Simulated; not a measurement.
YN (rock salt)

```
YN
1.0
    0.00000     2.42808     2.42808
    2.42808     0.00000     2.42808
    2.42808     2.42808     0.00000
Y N
1 1
Cartesian
  0.00000   0.00000   0.00000
  2.42808   2.42808   2.42808
```

E(V) scan at fixed shape, V₀ the volume above. Symmetry pins the atoms to their sites.

Method: PBEsol (plane waves to 420 eV, PAW, scalar-relativistic). k mesh 12×12×12 (Γ-centred), Fermi-Dirac smearing 0.05 eV. The energy includes the smearing's −TS. The relaxation of YN began in P3_121 and ended in this group. YN is run without spin polarisation. YN was relaxed with its symmetry unable to fall. The zero of ΔE is the relaxed starting cell.

```csv
V (Å³/atom),ΔE (meV/atom)
13.456,30.6
13.599,20.9
13.742,13.1
13.885,7.3
14.029,3.2
14.172,0.8
14.315,0.0
14.458,0.7
14.601,3.0
14.744,6.5
14.888,11.4
15.031,17.6
15.174,24.9
```

### Question
What bulk modulus B₀ follows from a third-order Birch-Murnaghan fit?

### Answer
171 GPa.

### Question
What is the fitted pressure derivative B₀′?

### Answer
4.2.

(Under strain, the slope of the energy per volume gives the stress and its curvature an elastic modulus.)
